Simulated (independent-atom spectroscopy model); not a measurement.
**CeO: microprobe k-ratios**

Material: CeO, density 8.466 g/cm³ (from a DFT-relaxed cell). Simulated microprobe data: single-scattering Monte Carlo (8000 tracks, Dirac elastic cross sections, Joy-Luo stopping), k-ratios against notional pure-element standards, absorption on the way out, no fluorescence or Coster-Kronig feeding. H to Be give no line. Absorption of lines under 1 keV comes from tables that are poor there, so their k-ratios are uncertain by tens of per cent; lines near an edge of the matrix are ill-defined too.

Beam 10 keV at normal incidence, take-off angle 40°.

```
 line  mass share (%)  k-ratio  k / mass fraction  escaping fraction  mean depth (nm)
Ce Lα            89.8    0.838               0.93               0.97               73
 O Kα            10.2   0.0976               0.95               0.54              120
```

Run: 0.60 s of CPU time on 1 thread of Intel(R) Xeon(R) Processor @ 2.60GHz (shared host), peak memory 0.87 GiB. The time includes the standards where they had not yet been cached.
